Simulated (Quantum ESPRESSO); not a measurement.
**Band energies of GeS$_{2}$ monolayer**

```xyz
3
Lattice="3.4265 0.0000 0.0000 0.0000 3.4265 0.0000 0.0000 0.0000 15.8000" Properties=species:S:1:pos:R:3 pbc="T T T"
S      0.0000     1.7132    -1.4132
S      1.7132     0.0000     1.4132
Ge     0.0000     0.0000     0.0000
```

LDA (pw.x of Quantum ESPRESSO, ONCV potentials, no spin-orbit coupling); path MΓXM; energies in eV from the valence-band maximum.

| k (1/Å) | point | band 9 | band 10 | band 11 | band 12 | band 13 | band 14 | band 15 | band 16 |
|---|---|---|---|---|---|---|---|---|---|
| 0.00 | M | -5.56 | -3.46 | -3.46 | -3.20 | -2.01 | 1.77 | 2.92 | 2.92 |
| 0.22 |  | -5.54 | -3.72 | -3.43 | -2.87 | -1.84 | 1.81 | 3.16 | 3.24 |
| 0.43 |  | -5.43 | -3.97 | -3.25 | -2.45 | -1.50 | 2.20 | 3.68 | 3.87 |
| 0.65 |  | -5.08 | -4.10 | -2.90 | -1.98 | -1.18 | 2.87 | 4.09 | 4.33 |
| 0.97 |  | -4.07 | -3.79 | -2.41 | -1.07 | -0.77 | 2.42 | 3.21 | 4.88 |
| 1.19 |  | -3.36 | -3.32 | -2.36 | -0.54 | -0.50 | 1.55 | 2.01 | 5.14 |
| 1.30 | Γ | -3.23 | -3.23 | -2.38 | -0.46 | -0.46 | 1.40 | 1.83 | 5.06 |
| 1.40 |  | -3.44 | -3.22 | -2.36 | -0.59 | -0.45 | 1.50 | 2.02 | 5.13 |
| 1.70 |  | -4.63 | -3.01 | -2.66 | -1.53 | -0.28 | 1.73 | 3.83 | 4.68 |
| 1.91 |  | -4.80 | -3.17 | -2.82 | -1.88 | -0.13 | 1.71 | 3.82 | 5.21 |
| 2.11 |  | -4.87 | -3.32 | -2.68 | -2.15 | -0.02 | 1.63 | 4.12 | 4.93 |
| 2.21 | X | -4.89 | -3.32 | -2.66 | -2.21 | 0.00 | 1.62 | 4.24 | 4.79 |
| 2.42 |  | -4.78 | -3.63 | -3.05 | -2.21 | -0.39 | 2.11 | 4.35 | 4.74 |
| 2.62 |  | -4.71 | -4.48 | -3.15 | -2.30 | -1.15 | 2.27 | 3.70 | 4.28 |
| 2.82 |  | -5.40 | -4.04 | -3.27 | -2.65 | -1.70 | 1.91 | 3.35 | 3.49 |
| 3.13 | M | -5.56 | -3.46 | -3.46 | -3.20 | -2.01 | 1.77 | 2.92 | 2.92 |

The LDA gap is indirect, 1.40 eV, from X to Γ; the smallest direct gap is 1.62 eV. The valence-band maximum lies 5.67 eV below the vacuum level.

Spin-orbit splittings are left out.

Geometry relaxed with LDA.

This is a model layer cut from the bulk structure; whether it is stable on its own was not checked.
